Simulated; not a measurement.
Relaxing NaCmTe2 (NaFeO2-type structure)

Method: PBE+U (U_eff = 4 eV on Cm 5f), scalar-relativistic; collinear spin; PAW, 420 eV, 6×6×6 k-mesh, Gaussian smearing of 0.05 eV. The datasets are the program's generated set soft_2.

The structure was built from a prototype; whether the compound forms in it isn't claimed.

Starting cell:

```xyz
4
Lattice="2.3066 1.3317 8.3739 -2.3066 1.3317 8.3739 0.0000 -2.6635 8.3739" Properties=species:S:1:pos:R:3 pbc="T T T"
Na    0.0000    0.0000   12.5609
Cm    0.0000    0.0000    0.0000
Te    0.0000    0.0000    6.7000
Te    0.0000    0.0000   18.4218
```

Moments typed, the run going on from the state of an earlier one (μB, in the order of the atoms): 0.0, 7.0, 0.0, 0.0.

The runs in order:

```tsv
run	level	k-mesh	kind	V (Å³/atom)	P (GPa)	E − E(final) (meV/atom)	gap on the mesh (eV)	largest moment (μB)
1	PBE+U	6×6×6	fixed cell	38.58	-0.9	–	1.17	6.90
2	PBE+U	6×6×6	shape and atoms relaxed, volume fixed	38.58	-2.7	–	1.16	6.94
3	PBE+U	6×6×6	shape and atoms relaxed, volume fixed	37.88	-2.5	–	1.15	6.94
4	PBE+U	6×6×6	shape and atoms relaxed, volume fixed	35.99	-1.7	–	1.03	6.93
5	PBE+U	6×6×6	shape and atoms relaxed, volume fixed	34.19	-0.6	–	0.91	6.92
6	PBE+U	6×6×6	shape and atoms relaxed, volume fixed	34.19	-0.6	1.3	0.91	6.92
7	PBE+U	6×6×6	shape and atoms relaxed, volume fixed	34.06	-0.5	0.9	0.90	6.91
8	PBE+U	6×6×6	shape and atoms relaxed, volume fixed	33.36	0.1	0.0	0.85	6.91
```

At this volume the pressure is 0.08 GPa.

The final structure (symmetry read at 0.01 Å). The structure is trigonal, space group R-3m (No. 166). The conventional cell has a = 4.513 Å, b = 4.513 Å, c = 22.700 Å, α = 90.00°, β = 90.00°, γ = 120.00°. Na (site symmetry -3m) has 6 Te at 3.28 Å as nearest neighbours. Around Cm (site symmetry -3m) lie 6 Te at 3.16 Å. Te (site symmetry 3m) is surrounded by 3 Cm at 3.16 Å and 3 Na at 3.28 Å. (Shells end 15 % past the nearest neighbour.)

| atom | site | symmetry | x | y | z |
| --- | --- | --- | --- | --- | --- |
| Na | 3b | -3m | 0.6667 | 0.3333 | 0.8333 |
| Cm | 3a | -3m | 0.0000 | 0.0000 | 0.0000 |
| Te | 6c | 3m | 0.3333 | 0.6667 | 0.9210 |

Of 6 converged starts of the open shells, 6 reached the lowest state found. Among 6 magnetic starts the lowest energy, to 0.5 meV/atom, came from: ferromagnetic; antiferromagnetic, doubled cell, propagation vector (0, 0, 1/2); antiferromagnetic, doubled cell, propagation vector (0, 1/2, 1/2); antiferromagnetic, doubled cell, propagation vector (1/2, 1/2, 1/2); small parallel starting moments. The next state (no spin polarisation) lies 1643.7 meV/atom higher. At the final geometry the gap, band path included, is 0.85 eV and the site spin moments are Cm 6.91 μB. The equation of state gives B0 = 27 GPa and B0′ = 4.8. The elastic tensor is positive definite (smallest eigenvalue 12.8 GPa). The runs in the table took roughly 6 core-minutes.

**Why it comes out so.**

Within 0.6 eV of the edges the projected states are 90 % Te 5p at the top of the valence band and 81 % Cm 6d at the bottom of the conduction band. Crossing the gap moves an electron from the anion's filled p shell to the metal's empty orbitals, as in polar semiconductors.

Shannon's ionic radii give a check on the bond lengths: Na⁺ with 6 neighbours 1.02 Å + Te²⁻ 2.21 Å = 3.23 Å against a computed mean of 3.28 Å; Cm³⁺ with 6 neighbours 0.97 Å + Te²⁻ 2.21 Å = 3.18 Å against a computed mean of 3.16 Å. Sums and bonds agree within 3 %, so ion sizes set the bond lengths.

Scalar-relativistic only: spin–orbit splittings of the heavy atoms' levels are missing. The run wasn't fully tested for a lower electronic state. Site moments are of spin, integrated over atomic spheres.
